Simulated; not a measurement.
Li₂Se:
```yaml
crystal:
  lattice:
    - [0.00000, 2.99268, 2.99268]
    - [2.99268, 0.00000, 2.99268]
    - [2.99268, 2.99268, 0.00000]
  atoms:
    - { symbol: Li, position: [0.25000, 0.25000, 0.25000] }
    - { symbol: Li, position: [0.75000, 0.75000, 0.75000] }
    - { symbol: Se, position: [0.00000, 0.00000, 0.00000] }
```

Cartesian axes are those of the cell as given.

Problem. Give the high-frequency dielectric tensor and the Born effective charge tensors of the independent atoms from DFPT, r²SCAN (plane waves, PAW).

Solution. 
ε∞:
```
4.00  0.00  0.00
0.00  4.00  0.00
0.00  0.00  4.00
```
Z* of atom 1 (Li), rows: field, columns: displacement, in e:
```
0.96  0.00  0.00
0.00  0.96  0.00
0.00  0.00  0.96
```
Z* of atom 3 (Se), rows: field, columns: displacement, in e:
```
-1.92   0.00   0.00
 0.00  -1.92   0.00
 0.00   0.00  -1.92
```

Static charges for comparison (Bader): Li1 +0.88, Se3 -1.76 e. Born charges measure polarisation by displacement and can exceed these by far.

Space group Fm-3m (anti-fluorite). The cell was relaxed with r²SCAN under the symmetry of its start; phonons on a q-mesh show no instability. Spin–orbit coupling is left out wherever it is not named.

Potentials: the later of the program's two PAW sets.
